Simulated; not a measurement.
C:
```cif
data_C12
_chemical_formula_sum 'C12'
_space_group_name_H-M_alt 'R-3m :H'
_space_group_IT_number 166
_space_group_name_Hall '-R 3 2"'
_cell_length_a 2.46476
_cell_length_b 2.46476
_cell_length_c 20.87943
_cell_angle_alpha 90.000
_cell_angle_beta 90.000
_cell_angle_gamma 120.000
loop_
_atom_site_label
_atom_site_type_symbol
_atom_site_symmetry_multiplicity
_atom_site_Wyckoff_symbol
_atom_site_fract_x
_atom_site_fract_y
_atom_site_fract_z
_atom_site_occupancy
C1 C 6 c 0.00000 0.00000 0.08096 1
C2 C 6 c 0.00000 0.00000 0.25236 1
```
(The calculation used a cell of 4 atoms; values per cell refer to that cell.)

Relaxed with PBE+D3(BJ).

### Question
Which orbitals make up the states near the Fermi level in PBE+D3(BJ) (plane waves, PAW)?

### Answer
Within 0.5 eV of the Fermi level: C 2p 99 %. Projections are on Löwdin-orthogonalised atomic valence shells; empty p or d shells of many metals are not among them.

### Question
Tabulate the density of states.

### Answer
States/eV per cell of 4 atoms, in 0.25 eV bins, energy from the Fermi level.

```tsv
E (eV)	total	C 2p	C 2s
-7.85	1.10	0.98	0.11
-7.60	1.20	1.08	0.11
-7.35	1.29	1.18	0.10
-7.10	1.50	1.39	0.10
-6.85	1.57	1.47	0.09
-6.60	1.92	1.83	0.07
-6.35	2.29	2.20	0.07
-6.10	1.70	1.63	0.06
-5.85	1.46	1.41	0.04
-5.60	1.48	1.42	0.04
-5.35	1.36	1.31	0.04
-5.10	1.29	1.26	0.03
-4.85	1.30	1.27	0.02
-4.60	1.21	1.18	0.02
-4.35	1.18	1.16	0.02
-4.10	1.16	1.14	0.01
-3.85	1.13	1.12	0.01
-3.60	1.12	1.11	0.01
-3.35	1.12	1.12	0.00
-3.10	1.01	1.01	0.00
-2.85	0.82	0.82	0.00
-2.60	0.87	0.86	0.00
-2.35	0.82	0.82	0.00
-2.10	0.81	0.81	0.00
-1.85	0.61	0.61	0.00
-1.60	0.45	0.45	0.00
-1.35	0.35	0.35	0.00
-1.10	0.27	0.27	0.00
-0.85	0.21	0.20	0.00
-0.60	0.14	0.14	0.00
-0.35	0.08	0.08	0.00
-0.10	0.04	0.04	0.00
0.15	0.04	0.04	0.00
0.40	0.08	0.08	0.00
0.65	0.17	0.17	0.00
0.90	0.26	0.25	0.00
1.15	0.44	0.43	0.00
1.40	0.78	0.75	0.00
1.65	0.71	0.69	0.00
1.90	0.81	0.78	0.00
2.15	0.84	0.81	0.00
2.40	0.69	0.66	0.00
2.65	0.60	0.58	0.00
2.90	0.55	0.53	0.00
3.15	0.52	0.50	0.00
3.40	0.49	0.47	0.00
3.65	0.46	0.44	0.00
3.90	0.44	0.42	0.00
4.15	0.48	0.41	0.00
4.40	0.50	0.39	0.00
4.65	0.51	0.38	0.00
4.90	0.52	0.37	0.00
```

The first step of the workflow began from a Materials Project structure, measured or hypothetical; the Crystallography Open Database files this formula in space group No. 166, but the cells were not matched. It is not the phase usual at ambient conditions (space group No. 194, 227). Symmetry was held in the PBE+D3(BJ) relaxation; its stability against distortions is not shown here.

Potentials: the later of the program's two PAW sets.
